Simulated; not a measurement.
hypothetical PdGe (rock salt), conventional cell a = b = c = 5.1660 Å, α = β = γ = 90.00°. The calculation uses the primitive cell of 2 atoms, to which meshes and values per cell refer.

Grid over V/V₀ and (c/a)/(c/a)₀, subscript 0 meaning the relaxed cell; the conventional c axis lies along z; no internal relaxation.

The numbers are results of r2SCAN (plane waves to 500 eV, PAW, scalar-relativistic), not measurements. k mesh 16×16×16 (Γ-centred), Fermi-Dirac smearing 0.05 eV. Compression counts positive. With partly filled bands, the response to shear is sensitive to the k mesh, so small differences along c/a are uncertain. PdGe is run without spin polarisation. PdGe was placed on the rocksalt prototype; in this space group it isn't among the measured cells at hand, so it is a hypothetical phase, unless it forms under other conditions; the measured ambient cells at hand have space group No. 62. PdGe was relaxed with its symmetry unable to fall.

| σzz − σxx (GPa) | V/V₀ = 0.960 | V/V₀ = 0.980 | V/V₀ = 1.000 | V/V₀ = 1.020 | V/V₀ = 1.040 |
|---|---|---|---|---|---|
| (c/a)/(c/a)₀ = 0.880 | ___ | 21.0 | 18.3 | 15.9 | 13.8 |
| (c/a)/(c/a)₀ = 0.940 | 8.2 | 7.1 | 6.0 | 5.1 | ___ |
| (c/a)/(c/a)₀ = 1.000 | 0.0 | 0.0 | 0.0 | 0.0 | 0.0 |
| (c/a)/(c/a)₀ = 1.060 | ___ | -6.2 | -5.2 | ___ | -3.4 |
| (c/a)/(c/a)₀ = 1.120 | -14.2 | -12.3 | -10.4 | -8.8 | ___ |

Problem. What belongs in the gaps?

Solution. 
- (c/a)/(c/a)₀ = 0.880, V/V₀ = 0.960: 24.0
- (c/a)/(c/a)₀ = 0.940, V/V₀ = 1.040: 4.2
- (c/a)/(c/a)₀ = 1.060, V/V₀ = 0.960: -7.3
- (c/a)/(c/a)₀ = 1.060, V/V₀ = 1.020: -4.2
- (c/a)/(c/a)₀ = 1.120, V/V₀ = 1.040: -7.3

(Under strain, the slope of the energy per volume gives the stress and its curvature an elastic modulus.)
